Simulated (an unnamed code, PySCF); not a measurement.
What different calculations give for H5AsSi (SMILES [SiH3][AsH2])

```csv
quantity,value,level,conditions
highest occupied level,-8.51 eV,"M06-2X/def2-TZVPD, PySCF",[1]
highest occupied level,-6.52 eV,"PBE/def2-TZVPD, PySCF",[1]
highest occupied level,-6.57 eV,"PBE/def2-TZVPD, PySCF",[2]
highest occupied level,-9.79 eV,"ωB97X/def2-TZVPD, PySCF",[2]
orbital gap,8.79 eV,"M06-2X/def2-TZVPD, PySCF",[1]
orbital gap,5.68 eV,"PBE/def2-TZVPD, PySCF",[1]
orbital gap,5.66 eV,"PBE/def2-TZVPD, PySCF",[2]
orbital gap,11.35 eV,"ωB97X/def2-TZVPD, PySCF",[2]
atomisation energy,436.7 kcal/mol,"CCSD(T)/CBS(def2-TZVPP,def2-QZVPP) + [CCSDT(Q) - CCSD(T)]/def2-TZVPP, the unnamed code",[3]
```

[1] gas phase, geometry PBE0-D3(BJ)/def2-TZVP. [2] gas phase, geometry PBE-D3(BJ)/def2-TZVP. [3] electronic, to ground-state atoms. No spin-orbit coupling.

Levels differ between rows, so values are not all on one footing.

The unnamed code is a program for electronic structure.
